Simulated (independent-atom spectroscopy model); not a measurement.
Calculated for a thin film: kinematic factor at the mean atomic weight, Rutherford cross section in the laboratory frame with L'Ecuyer screening, area = atoms × cross section. Energy loss, isotope splitting and nuclear resonances are left out, resolution is ideal, and atoms about as light as the ion give no peak. Conditions: 1 MeV ⁴He ions, scattering angle 160°.

Task: Every element of the compound shows at least one peak. Which elements are present, and in what ratio?

| energy (keV) | relative intensity |
| --- | --- |
| 615 | 44.9 |
| 671 | 21.3 |
| 783 | 100.0 |
| 813 | 64.8 |

In this model the signal per atom, relative to the largest, is 0.231 for the peak at 615, 0.329 for the peak at 671, 0.772 for the peak at 783, 1.00 for the peak at 813.

Result: KCu₂AsS₃. Assignments: 615 S, 671 K, 783 Cu, 813 As. Intensity over signal per atom gives S 44.9/0.231 ≈ 190, K 21.3/0.329 ≈ 65, Cu 100.0/0.772 ≈ 130, As 64.8/1.00 ≈ 65, in the ratio 3 : 1 : 2 : 1.
